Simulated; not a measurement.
Polymorphs of WO3, each relaxed with the unnamed program at the PBEsol level (PAW):

A: Pnma
a = 15.651 Å, b = 3.730 Å, c = 3.773 Å, α = 90.00°, β = 90.00°, γ = 90.00°

```json
[
 {"atom": "W", "site": "4c", "symmetry": ".m.", "x": "0.0950", "y": "0.2500", "z": "0.0255"},
 {"atom": "O", "site": "4c", "symmetry": ".m.", "x": "0.2027", "y": "0.2500", "z": "0.0147"},
 {"atom": "O", "site": "4c", "symmetry": ".m.", "x": "0.4382", "y": "0.2500", "z": "0.4979"},
 {"atom": "O", "site": "4c", "symmetry": ".m.", "x": "0.0772", "y": "0.2500", "z": "0.5094"}
]
```

B: ReO3 type (Pm-3m)
a = 3.800 Å, b = 3.800 Å, c = 3.800 Å, α = 90.00°, β = 90.00°, γ = 90.00°

```tsv
atom	site	symmetry	x	y	z
W	1a	m-3m	0.0000	0.0000	0.0000
O	3d	4/mm.m	0.0000	0.0000	0.5000
```

Task: Put the candidates in order of energy per atom at 0 K, lowest first, for PBEsol.

Result: B (+0 meV/atom), A (+58 meV/atom)

Task: Give each one's gap.

Result: A 1.12 eV; B 0.59 eV.

Built on a structure type that need not be the filed one of that space group: A. Standing as an ambient phase not checked: A; B. Began spin-polarised and lost the moments: A. Weakly bound layers, chains or molecules computed without a dispersion correction, so cells and soft constants are ill determined: A. Unstable at this level: B. All cells were relaxed under the symmetry of their starts (and spin orders); stability against distortions was not tested throughout. Rows with no word on spin ran without spin polarisation. Spin–orbit coupling is left out wherever it is not named.

Energies hold the estimated change up to a 700 eV cutoff; steps of a few meV lie near the error of the meshes.

Potentials: the earlier of the program's two PAW sets. The files were generated under PBE; for other functionals the program regenerates the frozen cores, and for LDA and PBEsol the local potential too.
